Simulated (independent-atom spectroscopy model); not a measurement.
TbNi₄As₂: ion backscattering

Material: TbNi₄As₂, density 9.281 g/cm³ (from a DFT-relaxed cell). Simulated ion backscattering from a thin film (Rutherford cross sections with L'Ecuyer screening, mean atomic weights, no energy loss or resonances); ideal resolution, and atoms about as light as the ion give no peak.

Conditions: 2.3 MeV ⁴He ions, scattering angle 170°.

```csv
energy (keV),assignment,relative intensity,kinematic factor,cross section (b/sr)
1754,Ni,74.2,0.7625,0.770
1860,As,51.7,0.8087,1.07
2081,Tb,100.0,0.9048,4.15
```

Q: How do the shares of the listed intensity compare with the atomic fractions?

A: Tb: 44.3 % of the intensity, 14.3 % of the atoms; Ni: 32.9 % of the intensity, 57.1 % of the atoms; As: 22.9 % of the intensity, 28.6 % of the atoms. The Rutherford cross section grows roughly as Z².
